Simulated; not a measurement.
A plane-wave DFT run (scalar-relativistic PAW potentials unless the input names others): input and command.

```yaml
crystal:
  lattice:
    - [2.3843628463, 1.3766125312, 4.8873264018]
    - [-2.3843628463, 1.3766125312, 4.8873264018]
    - [0.0, -2.7532250624, 4.8873264018]
  atoms:
    - { symbol: Li, position: [0.0, 0.0, 0.0] }
    - { symbol: Li, position: [0.4043828966, 0.4043828966, 0.4043828966] }
    - { symbol: Li, position: [0.5956171034, 0.5956171034, 0.5956171034] }
    - { symbol: In, position: [0.7915572291, 0.7915572291, 0.7915572291] }
    - { symbol: In, position: [0.2084427709, 0.2084427709, 0.2084427709] }
basis:
  ecutwfc: 500
  ecutrho_ratio: 9
kpoints:
  mp_grid: { grid: [9, 9, 9] }
hamiltonian:
  xc: r2scan
scf:
  occupations: { method: gaussian, width: 0.1 }
  n_extra_bands: 8
output:
  forces: true
  eigenvalues: true
  stress: true
```

```bash
dft run input.yaml --threads 1 --pin off --max-ram 2560MiB --backend cpu --events-out ev --progress --plain --runs-dir out
```

Abridged log:
```
scf.n_extra_bands = 8 over 18 filled bands (N_el = 35.0): the run solves 26 bands
Pseudopotentials: kind: paw
Pseudopotential: Li, paw, valence charge 3, recommended cutoff 500 eV (meta_gga)
Pseudopotential: In, paw, valence charge 13, recommended cutoff 500 eV (meta_gga)
Functional definition: r2SCAN
Crystal: 5 atoms, lattice volume = 96.251 Å³
Basis set: ecut = 500 eV, 2423 PW (Γ), exchange–correlation on 256×256×256 points (64 copies of the dense FFT grid, shifted against one another)
Bands: 26, of which v1, the nominal top of the filled ones, is band 18 counted from 1 (17 counted from 0)
Symmetry: 12 space group operations
Space group: R-3m (ITA 166), of the structure as read, at distance tolerance 4.6e-5 Å
k-points: 85 of 729
Initial density: superposition of atomic densities (neutral atoms: chi_scale 0, normalization atom), corrected by the library's trained network
Initial wavefunctions: pseudopotential atomic-orbital guess
Functional: x = r2scan, c = r2scan; τ floored in thin density (d = 2e-4 eV/Å³)
SCF iter   1: F=—  HF=-11840.879297 eV  |F-HF|=—  |Δ(HF+E_count)|=         —  Δρ=5.91e-3  dr2=2.64e-2  dr2_τ=1.10e-2  ethr=1.77e-3  ⟨swp⟩=7.9  Hψ=12050  notcnv=0  defer=25
SCF iter   2: F=—  HF=-11840.911204 eV  |F-HF|=—  |Δ(HF+E_count)|=   3.19e-2  Δρ=2.51e-3  dr2=7.63e-3  dr2_τ=1.51e-4  ethr=7.55e-5  ⟨swp⟩=2.0  Hψ=4853  notcnv=0  defer=247
SCF iter   3: F=—  HF=-11840.911285 eV  |F-HF|=—  |Δ(HF+E_count)|=   8.03e-5  Δρ=7.86e-4  dr2=1.68e-3  dr2_τ=1.52e-5  ethr=2.18e-5  ⟨swp⟩=2.8  Hψ=3048  notcnv=0  defer=247
SCF iter   4: F=—  HF=-11840.911262 eV  |F-HF|=—  |Δ(HF+E_count)|=   2.23e-5  Δρ=2.79e-4  dr2=1.12e-4  dr2_τ=8.81e-7  ethr=4.79e-6  ⟨swp⟩=2.0  Hψ=2315  notcnv=0  defer=247
SCF iter   5: F=—  HF=-11840.911280 eV  |F-HF|=—  |Δ(HF+E_count)|=   1.73e-5  Δρ=5.99e-5  dr2=4.86e-6  dr2_τ=7.24e-8  ethr=3.20e-7  ⟨swp⟩=3.0  Hψ=3473  notcnv=0  defer=247
SCF iter   6: F=—  HF=-11840.911277 eV  |F-HF|=—  |Δ(HF+E_count)|=   2.27e-6  Δρ=1.71e-5  dr2=4.86e-7  dr2_τ=7.20e-9  ethr=1.39e-8  ⟨swp⟩=2.4  Hψ=3449  notcnv=0  defer=247
SCF iter   7: F=—  HF=-11840.911278 eV  |F-HF|=—  |Δ(HF+E_count)|=   1.60e-7  Δρ=6.87e-6  dr2=1.01e-7  dr2_τ=5.81e-10  ethr=2.86e-10  ⟨swp⟩=9.8  Hψ=11367  notcnv=0
SCF iter   8: F=-11840.911278 eV  HF=-11840.911278 eV  |F-HF|=1.33e-9  |Δ(HF+E_count)|=   1.49e-8  Δρ=2.21e-6  dr2=1.05e-8  dr2_τ=6.26e-11  ethr=2.86e-10  ⟨swp⟩=4.2  Hψ=6063  notcnv=0
SCF 1 converged in 8 iterations: F = -11840.911278 eV  dr2 = 1.05e-8
SCF converged after 8 iterations
Free energy (F): -11840.911278 eV
Harris-Foulkes:  -11840.911278 eV  (|F-HF|=1.33e-9)
Internal energy: -11840.905760 eV  (E = F + TS)
E sigma→0 (E₀):  -11840.908519 eV
Entropy (-TS):   -0.005517 eV (-1.103 meV/atom)
Fermi energy:    6.520968 eV
--- Forces (eV/Å), atoms counted from 1 ---
  atom   1  Li     0.00000000     0.00000000     0.00000000
  atom   2  Li     0.00000000     0.00000000     0.01313032
  atom   3  Li     0.00000000     0.00000000    -0.01313032
  atom   4  In     0.00000000     0.00000000     0.15329125
  atom   5  In     0.00000000     0.00000000    -0.15329125
--- Stress (GPa, compression-positive) ---
       -0.778553       0.000000       0.000000
        0.000000      -0.778553       0.000000
        0.000000       0.000000      -0.458457
  P = ⅓ Tr σ = -0.6719 GPa (-6.719 kbar)
```

The reference, at the same geometry (not necessarily relaxed), gave pressure -0.67 GPa, largest force 0.153 eV/Å, no gap on the mesh. This run converged in 8 SCF iterations (reference: 8) with an energy at zero smearing 0.04 meV/atom below the reference's, pressure -0.67 GPa, largest force 0.153 eV/Å, no gap on the mesh.

It took 51 s on 1 thread of Intel(R) Xeon(R) Platinum 8175M CPU @ 2.50GHz (Skylake/Cascade Lake), on a shared host, peak memory 1.9 GiB.